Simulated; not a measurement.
Question: TePb (NiAs type, P6_3/mmc) is relaxed with the unnamed program at the PBEsol level (PAW). What lattice parameters of the conventional cell result?

Answer: a = 4.467 Å, c = 7.853 Å.

These are the values of the symmetrised cell.

Question: Is it a metal or does it have a gap at this level?

Answer: No gap at this level.

The first step of the workflow began from a Materials Project structure, measured or hypothetical; the Crystallography Open Database copy checked does not list it. It is not the phase usual at ambient conditions (space group No. 225). The cell was relaxed with PBEsol under the symmetry of its start; whether a distortion lowers the energy is not shown. Scalar-relativistic: spin–orbit coupling is off unless named, which matters more the heavier the elements.

Potentials: the later of the program's two PAW sets.
